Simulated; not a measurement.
**Two-dimensional NbAs4Si2, first-principles data**

NbAs₄Si₂:
```yaml
crystal:
  lattice:
    - [3.66464, 0.00000, 0.00000]
    - [-1.83232, 3.17367, 0.00000]
    - [0.00000, 0.00000, 46.00000]
  atoms:
    - { symbol: As, position: [0.33333, 0.66667, 0.39314] }
    - { symbol: Si, position: [0.66667, 0.33333, 0.41621] }
    - { symbol: As, position: [0.66667, 0.33333, 0.46663] }
    - { symbol: Nb, position: [0.00000, 0.00000, 0.50000] }
    - { symbol: As, position: [0.66667, 0.33333, 0.53337] }
    - { symbol: Si, position: [0.66667, 0.33333, 0.58379] }
    - { symbol: As, position: [0.33333, 0.66667, 0.60686] }
```
The run is spin-polarised; directions of the spins, atom by atom: 0 0 0 ↑ 0 0 0.
The layer is periodic in x and y and isolated along z.

Method: r²SCAN+D4 in a plane-wave PAW code. Lattice and atoms are relaxed at this level; other levels are named.

Structure:

```yaml
In-plane lattice: a = 3.665 Å
distance_between_the_outermost_nuclei: 9.83 Å
```

Electronic structure:

```yaml
electronic_character: metallic
work_function: 4.98 eV
```

Magnetism:

```yaml
magnetic_order: ferromagnetic
net_moment: 0.13 μB per atom
```

Charges:

```yaml
bader_charges: As -1.08 to -0.91, Si +1.32, Nb +1.34 e
```

Space group P-6m2 (MA2Z4 (prismatic core, outer Z over the empty site)-type). The layer was typed in or built on a layer type; whether it exists free-standing was not checked. Symmetry was held in the r²SCAN+D4 relaxation; its stability against distortions is not shown here. The final state is ferromagnetic, the only order run, not a proven ground state. The cell computed holds one magnetic atom, so no antiferromagnetic order was within reach. Other orbital occupations within this spin state were not tried.

Potentials: the later of the program's two PAW sets.
